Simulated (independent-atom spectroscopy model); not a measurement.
Calculated for a thin film: kinematic factor at the mean atomic weight, Rutherford cross section in the laboratory frame with L'Ecuyer screening, area = atoms × cross section. Energy loss, isotope splitting and nuclear resonances are left out, resolution is ideal, and atoms about as light as the ion give no peak. Conditions: 3 MeV ⁷Li ions, scattering angle 120°.

Question: Which composition gives this spectrum?

| energy (keV) | relative intensity |
| --- | --- |
| 722 | 16.3 |
| 2040 | 100.0 |
| 2344 | 55.2 |

In this model the signal per atom, relative to the largest, is 0.0370 for the peak at 722, 0.453 for the peak at 2040, 1.00 for the peak at 2344.

A. Rb₂MnO₄
B. RbMnO₄
C. RbMn₄O₈
D. Rb₃MnO₃

Answer: C. Assignments: 722 O, 2040 Mn, 2344 Rb. Intensity over signal per atom gives O 16.3/0.0370 ≈ 440, Mn 100.0/0.453 ≈ 220, Rb 55.2/1.00 ≈ 55, in the ratio 8 : 4 : 1.
